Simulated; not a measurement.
With plane-wave PAW PBEsol, MgCN$_{2}$ in the trigonal phase (R-3m; Mg on 3a, C on 3b, N on 6c) relaxes to a = 3.261 Å, c = 14.146 Å. Mg has 6 nearest neighbours from 2.20 Å (octahedral); C has 2 nearest neighbours from 1.23 Å (linear). Its formation energy from the elements is -0.65 eV/atom, with no fitted shifts.

The Kohn–Sham gap is 3.67 eV (indirect). The valence maximum lies at T and the conduction minimum at L (3 equivalent valleys). HSE06 on the same cell gives 5.02 eV. Electrons at the band edge weigh 0.54, 1.3, 1.8 mₑ (principal values).

The bulk modulus is 924 kbar. The relaxed-ion elastic constants in GPa are C11 = 147, C12 = 45.1, C13 = 60.1, C14 = -4.2, C33 = 380, C44 = 3.1. Perturbation theory gives ε∞ = 2.71 (xx = yy), 4.84 (zz). Letting the ions move raises it to ε0 = 6.27 (xx = yy), 12.9 (zz). Born charges are Mg +2.40, C +1.31, N -1.86 e. Without the LO–TO term the highest mode at Γ lies at 2116 cm^-1.

The workflow started from a Materials Project entry (that database holds measured and hypothetical structures alike); the Crystallography Open Database copy checked does not list it. Whether it is the stable phase at ambient conditions was not checked. The PBEsol relaxation kept the symmetry of its start; of distortions, only those at the zone centre were tested. The references are the lowest solids computed at this level, not always the standard phases (solids in place of the gases).

Potentials: the later of the program's two PAW sets.
